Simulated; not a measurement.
Si:
```
CELL_PARAMETERS angstrom
      0.00000     2.71680     2.71680
      2.71680     0.00000     2.71680
      2.71680     2.71680     0.00000
ATOMIC_POSITIONS crystal
  Si 0.75000 0.75000 0.75000
  Si 0.50000 0.50000 0.50000
```

Relaxed with PBEsol.

### Question
List the phonon frequencies at the special points (DFPT on a 4×4×4 q-mesh, Fourier-interpolated; DFT-PBEsol with PAW potentials).

### Answer
In cm⁻¹.

```csv
q,frequencies
Γ,0 0 0 509 509 509
X,134 134 405 405 457 457
U,147 198 357 368 456 474
K,147 198 357 368 456 474
L,104 104 369 408 485 485
W,195 195 349 349 462 462
```

Space group Fd-3m (diamond). The PBEsol relaxation kept the symmetry of its start; phonons on a q-mesh show no instability.

Potentials: the earlier of the program's two PAW sets. The files were generated under PBE; for other functionals the program regenerates the frozen cores, and for LDA and PBEsol the local potential too.
